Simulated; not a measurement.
Computed properties of AlOs

AlOs:
```
AlOs
1.0
    2.99700     0.00000     0.00000
    0.00000     2.99700     0.00000
    0.00000     0.00000     2.99700
Al Os
1 1
Cartesian
  0.00000   0.00000   0.00000
  1.49850   1.49850   1.49850
```

Space group Pm-3m (No. 221), CsCl type; conventional cell a = b = c = 2.997 Å, α = β = γ = 90.00°.

Method: DFT-r²SCAN with PAW potentials. Structure relaxed to zero pressure with the same functional. Other levels are named where they apply.

**Cell and energy**

* **Volume per atom**: 13.46 Å³
* **Density**: 13.40 g/cm³
* **Formation energy from the elements (no fitted shifts)**: -0.44 eV/atom

**Electronic structure**

- Electronic character = metallic (no gap)
- Density of states at the Fermi level = 0.63 states/eV per atom (mean over ±0.08 eV)
- Gap with spin–orbit coupling = none (metallic)

**Mechanics**

* **Bulk modulus (Birch–Murnaghan fit)**: 254 GPa
* **Pressure derivative B′**: 4.4
* **Elastic constants (relaxed ions, GPa)**: C11 = 385, C12 = 189, C44 = 165
* **Mechanical stability**: stable (all eigenvalues of C positive)
* **Hill bulk and shear moduli**: 255 and 134 GPa
* **Young's modulus**: 342 GPa
* **Poisson's ratio**: 0.28
* **Debye temperature from the elastic constants**: 441 K

**Phonons**

- Highest zone-centre frequency = 330 cm^-1
- Zone-centre stability = no imaginary mode at Γ

**Charges**

- Bader charges = Al +2.25, Os -2.25 e

The workflow started from a Materials Project entry (that database holds measured and hypothetical structures alike); the Crystallography Open Database copy checked does not list it. Whether it is the stable phase at ambient conditions was not checked. The r²SCAN relaxation kept the symmetry of its start. No spin polarisation was allowed. As this level gives no gap, shear constants depend on the k-mesh and smearing (Fermi–Dirac, 0.1 eV here). As this level gives no gap, phonon frequencies hold no LO–TO term and depend on the k-mesh and smearing (Fermi–Dirac, 0.1 eV here). The references for the formation energy are fcc Al and hcp Os at the same level. Spin–orbit coupling is left out wherever it is not named.

Potentials: the later of the program's two PAW sets.
